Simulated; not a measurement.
A geometry of AlFe away from equilibrium: step 16 of the relaxation of a generated cell, AlFe placed in the AFLOW prototype AB_hP6_154_a_b (B9, as in HgS). All values below come from PBE (plane waves to 420 eV, PAW, scalar-relativistic). Γ-centred k-mesh 11×11×5 on the run's cell (coarser than for final values), Fermi–Dirac smearing 0.05 eV.

```
AlFe
1.0
    3.93570     0.00000     0.00000
   -1.96785     3.40841     0.00000
    0.00000     0.00000     5.06395
Al Fe
3 3
Cartesian
  2.62380   0.00000   3.37597
 -1.31190   2.27228   1.68798
  0.65595   1.13614   0.00000
  2.62380   0.00000   0.84399
 -1.31190   2.27227   4.21996
  0.65595   1.13614   2.53198
```
Spin-polarised start, with parallel moments on Fe.

### Question
Which atoms carry the largest force, and which way does it point?

### Answer
No atom: all forces are below 0.005 eV/Å; only the cell is out of equilibrium.

### Question
What is the pressure?

### Answer
+9.9 GPa, compression positive.

Spin state reached: ferromagnetic (net 0.35 μB/atom), from parallel starting moments; other spin orders were not run from this start.

The run could not lose the symmetry of its start.
